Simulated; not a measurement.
BaMg2Sb2:
```cif
data_BaMg2Sb2
_chemical_formula_sum 'Mg2 Sb2 Ba1'
_space_group_name_H-M_alt 'P-3m1'
_space_group_IT_number 164
_space_group_name_Hall '-P 3 2"'
_cell_length_a 4.81313
_cell_length_b 4.81313
_cell_length_c 8.19023
_cell_angle_alpha 90.000
_cell_angle_beta 90.000
_cell_angle_gamma 120.000
loop_
_atom_site_label
_atom_site_type_symbol
_atom_site_symmetry_multiplicity
_atom_site_Wyckoff_symbol
_atom_site_fract_x
_atom_site_fract_y
_atom_site_fract_z
_atom_site_occupancy
Mg1 Mg 2 d 0.66667 0.33333 0.37620 1
Sb1 Sb 2 d 0.33333 0.66667 0.26729 1
Ba1 Ba 1 a 0.00000 0.00000 0.00000 1
```

Relaxed at zero pressure with PBE in a plane-wave PAW code.

Q: The volume is lowered by 9 % and shape and atoms relax at that volume. What pressure results, and how do the axes share the change?

A: 4.2 GPa; a -3.0 %, b -3.0 %, c -3.3 %; the energy rises by 36 meV/atom.

Q: Give the new structure.

A: 
Space group P-3m1 (No. 164); a = b = 4.669 Å, c = 7.919 Å, α = β = 90.00°, γ = 120.00°

```csv
atom,site,symmetry,x,y,z
Mg,2d,3m.,0.6667,0.3333,0.3756
Sb,2d,3m.,0.3333,0.6667,0.2640
Ba,1a,-3m.,0.0000,0.0000,0.0000
```

The phase is kept; no other phase was compared at this pressure.

The workflow started from an entry of the Crystallography Open Database (COD). Whether it is the stable phase at ambient conditions was not checked. Symmetry was held in the PBE relaxation; its stability against distortions is not shown here. Spin–orbit coupling is left out wherever it is not named.

Potentials: the later of the program's two PAW sets.
